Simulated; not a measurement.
VSi2 (space group P6_422)

```
VSi2
1.0
    4.56609     0.00000     0.00000
   -2.28304     3.95435     0.00000
    0.00000     0.00000     6.36618
V Si
3 6
Direct
  0.00000   0.50000   0.33333
  0.50000   0.00000   0.00000
  0.50000   0.50000   0.66667
  0.83716   0.67432   0.00000
  0.16284   0.83716   0.66667
  0.32568   0.16284   0.33333
  0.16284   0.32568   0.00000
  0.83716   0.16284   0.66667
  0.67432   0.83716   0.33333
```

E(V) scan at fixed shape, V₀ the volume above. The atoms relax within the cell's symmetry.

Computed with PBE (plane waves to 420 eV, PAW, scalar-relativistic). k mesh 12×12×8 (Γ-centred), Fermi-Dirac smearing 0.05 eV. E stands for the smeared free energy. Stress and pressure are positive under compression. With the shape held, the modulus is that of even scaling; a crystal free to change shape is softer. VSi2 is run without spin polarisation. VSi2 was relaxed with its symmetry unable to fall. ΔE is measured from the relaxed starting cell. The last digit holds for this mesh only.

| V (Å³/atom) | ΔE (meV/atom) |
|---|---|
| 10.728 | 242.8 |
| 11.239 | 126.0 |
| 11.750 | 51.8 |
| 12.261 | withheld |
| 12.772 | 0.0 |
| 13.283 | 10.4 |
| 13.794 | 38.9 |
| 14.305 | 81.9 |
| 14.815 | 136.5 |

Question: Fit a third-order Birch-Murnaghan form (E₀, V₀, B₀, B₀′ free) to the given rows and predict ΔE at V = 12.261.

Answer: Least squares on the 8 given rows: ΔE = E₀ + (9V₀B₀/16)·y²·[2 + (B₀′ − 4)y], y = (V₀/V)^(2/3) − 1, with V₀ = 12.773 Å³/atom, B₀ = 174.4 GPa (160.2 GPa = 1 eV/Å³; the term in eV is multiplied by 1000), B₀′ = 4.32, E₀ = 0.09 meV/atom; root-mean-square residual 0.08 meV/atom. At 12.261 the fit gives 12.1 meV/atom; the calculation gives 12.0 meV/atom, so the interpolation is off by 0.1 (+0.8 %). For the pressure the fit gives 7.8 GPa against the computed 7.8 GPa.

(Under strain, the slope of the energy per volume gives the stress and its curvature an elastic modulus.)
